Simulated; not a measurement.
A starting guess for CdGaNO:

```xyz
4
Lattice="3.4572 0.0000 0.0000 -1.7286 2.9940 0.0000 0.0000 0.0000 5.6210" Properties=species:S:1:pos:R:3 pbc="T T T"
Ga     0.0000     1.9960     2.8507
Cd     1.7286     0.9980     5.6059
O      0.0000     1.9960     0.6104
N      1.7286     0.9980     3.5801
```

Question: What pressure and largest force component does the unnamed program at the PBEsol level (PAW) find here?

Answer: -3.0 GPa and 4.35 eV/Å.

Question: Cell and atoms are relaxed under the start's symmetry. What changes?

Answer: The volume shrinks by 8.9 % and the energy changes by -333 meV/atom; space group P3m1. Structure at the end of this first relaxation, on a coarse k-mesh:
```xyz
4
Lattice="3.2822 0.0000 0.0000 -1.6411 2.8424 0.0000 0.0000 0.0000 5.6824" Properties=species:S:1:pos:R:3 pbc="T T T"
Ga     0.0000     1.8950     2.8535
Cd     1.6411     0.9475     5.5676
O      0.0000     1.8950     0.9707
N      1.6411     0.9475     3.3937
```

The start of the workflow was typed in or built on a structure type; neither database checked (COD, Materials Project) lists it. Its standing as an ambient phase is unchecked. Symmetry was held in the PBEsol relaxation; whether a distortion lowers the energy is not shown.

Potentials: the earlier of the program's two PAW sets. The files were generated under PBE; for other functionals the program regenerates the frozen cores, and for LDA and PBEsol the local potential too.
